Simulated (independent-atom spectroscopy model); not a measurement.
Ion backscattering of GdSn₆Ru₄

Material: GdSn₆Ru₄, density 9.099 g/cm³ (from a DFT-relaxed cell). Simulated ion backscattering from a thin film (Rutherford cross sections with L'Ecuyer screening, mean atomic weights, no energy loss or resonances); ideal resolution, and atoms about as light as the ion give no peak.

Conditions: 3 MeV ⁷Li ions, scattering angle 165°.

```
energy (keV)  assignment  relative intensity  kinematic factor  cross section (b/sr)
        2282          Ru                51.6            0.7608                  2.55
        2377          Sn               100.0            0.7924                  3.30
        2517          Gd                27.3            0.8390                  5.40
```

Question: How do the shares of the listed intensity compare with the atomic fractions?

Answer: Sn: 55.9 % of the intensity, 54.5 % of the atoms; Ru: 28.8 % of the intensity, 36.4 % of the atoms; Gd: 15.3 % of the intensity, 9.1 % of the atoms. The Rutherford cross section grows roughly as Z².
